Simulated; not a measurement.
BW2 in space group I4/mcm (No. 140; B on 4a, W on 8h) at seven volumes, LDA (plane waves, PAW), shape and atoms relaxed at each. One row is withheld.

```
V (Å³/atom)  P (GPa)
-----------  -------
10.854         41.17
11.212         25.36
11.570         11.70
11.928          0.00
12.285             ?
12.643        -18.62
13.001        -25.92
```

Task: Fit the shown pressures and predict the withheld one.

Result: P = (3/2)B₀(x^(7/2) − x^(5/2))[1 + (3/4)(B′ − 4)(x − 1)] with x = (V₀/V)^(2/3). Least squares on the six rows gives V₀ = 11.929 Å³/atom, B₀ = 360 GPa, B′ = 4.09. At V = 12.285, x = 0.9806 and P = -9.97 GPa. The run itself gave -10.04 GPa.

The first step of the workflow began from a Materials Project structure, measured or hypothetical; the Crystallography Open Database files this formula in space group No. 140, but the cells were not matched. Whether it is the stable phase at ambient conditions was not checked. Symmetry was held in the LDA relaxation. At this level the phase is dynamically unstable (imaginary phonons). The run is not spin-polarised. Scalar-relativistic: spin–orbit coupling is off unless named, which matters more the heavier the elements.

Potentials: the later of the program's two PAW sets.
